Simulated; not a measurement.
Computed with DFT PBE, scalar-relativistic, plane waves, PAW, and for the lanthanide a 4f-in-core norm-conserving potential. All cells share a 690 eV cutoff and Γ-centred k meshes spaced about 0.3 Å⁻¹ or finer (0.25 for metals, 2π included). No spin polarisation in the final relaxations.

All energies are static (0 K, no zero-point motion). All come from trial cells, and lower structures may exist.

Question: Which of these relaxed structures of TmCd is the lowest in energy?
A.

```xyz
2
Lattice="3.6844 0.0000 0.0000 0.0000 3.6844 0.0000 0.0000 0.0000 3.6844" Properties=species:S:1:pos:R:3 pbc="T T T"
Tm    0.0000    0.0000    0.0000
Cd    1.8422    1.8422    1.8422
```

B.

```xyz
4
Lattice="0.0000 3.6980 3.6980 3.6980 0.0000 3.6980 3.6980 3.6980 0.0000" Properties=species:S:1:pos:R:3 pbc="T T T"
Tm    0.0000    0.0000    0.0000
Tm    1.8490    1.8490    1.8490
Cd    5.5470    5.5470    5.5470
Cd    3.6980    3.6980    3.6980
```

C.

```xyz
2
Lattice="3.4941 0.0000 0.0000 -1.7471 3.0260 0.0000 0.0000 0.0000 5.0028" Properties=species:S:1:pos:R:3 pbc="T T T"
Tm    1.7471    1.0087    2.5014
Cd    0.0000    0.0000    0.0000
```

Answer: A. It has the caesium chloride type, space group Pm-3m (No. 221); the next, C, with Tm and Cd ordered on hcp sites, space group P-6m2 (No. 187), lies 234 meV/atom higher. Counting all near atoms (those within 1.25 times the shortest distance at each site; a plus sign parts nearer from farther groups), the lowest has Tm 8+6, Cd 8+6 and the next has Tm 12, Cd 12.

Cells relaxed within their symmetry can be saddle points. The Pm-3m cell has the structure into which a cell as deposited in COD relaxes. Some structure types and database cells were kept out of the candidates from the start, so a known form may be missing.

The lanthanide is trivalent by construction, without f bands, f moments or other valences.

Run times: 8 of the runs behind this (PBE cell relaxation; inputs of 2 to 4 atoms) needed 7 s to 3.5 min of wall time each (median 20 s), on one thread of Intel Xeon 6975P-C (Granite Rapids). Launch command: `dft run input.yaml --threads 1 --pin off --max-ram 2816MiB --backend cpu --events-out ev --progress --plain --runs-dir out`. The hosts were shared, so the times are rough. The program was a development build.
